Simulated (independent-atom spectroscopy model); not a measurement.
Simulated survey. Each area is atoms × Dirac-Hartree-Slater cross section × dipole angular factor (unpolarised light) × TPP-2M mean free path, with flat transmission and tabulated elemental binding energies, so there are no chemical shifts. The TPP-2M gap parameter is set to 0, which shortens the paths if the solid is an insulator. Listed are full shells bound by more than 14 eV, with kinetic energy above 150 eV and area above 1 % of the strongest (a doublet is listed only if both partners pass the cuts on binding and kinetic energy, and then whole if its stronger partner passes 1 %); Auger lines and the 2s levels of N, O and F are left out, and shallow levels are bands in real solids. Conditions: photon energy 1486.7 eV, 90° between source and analyser; density 7.777 g/cm³.

**Question.** Every element of the compound shows at least one peak. Which elements are present, and in what ratio?

```
binding energy (eV)  relative intensity
               30.8                16.8
               32.6                 8.7
               41.7                17.6
               56.4                 9.2
              141.2                27.3
              146.2                14.1
              202.3                87.5
              204.7                14.1
              205.0                60.4
              284.2                10.0
              360.6               100.0
              376.1                50.4
              466.6                40.2
```

In this model the signal per atom, relative to the largest, is 1.00 for the peak at 360.6, 0.547 for the peak at 141.2, 0.199 for the peak at 284.2.

**Answer.** Nb₂AsC. Assignments: 30.8 Nb 4p3/2, 32.6 Nb 4p1/2, 41.7 As 3d, 56.4 Nb 4s, 141.2 As 3p3/2, 146.2 As 3p1/2, 202.3 Nb 3d5/2, 204.7 As 3s, 205.0 Nb 3d3/2, 284.2 C 1s, 360.6 Nb 3p3/2, 376.1 Nb 3p1/2, 466.6 Nb 3s. Intensity over signal per atom gives Nb 100.0/1.00 ≈ 100, As 27.3/0.547 ≈ 50, C 10.0/0.199 ≈ 50, in the ratio 2 : 1 : 1.
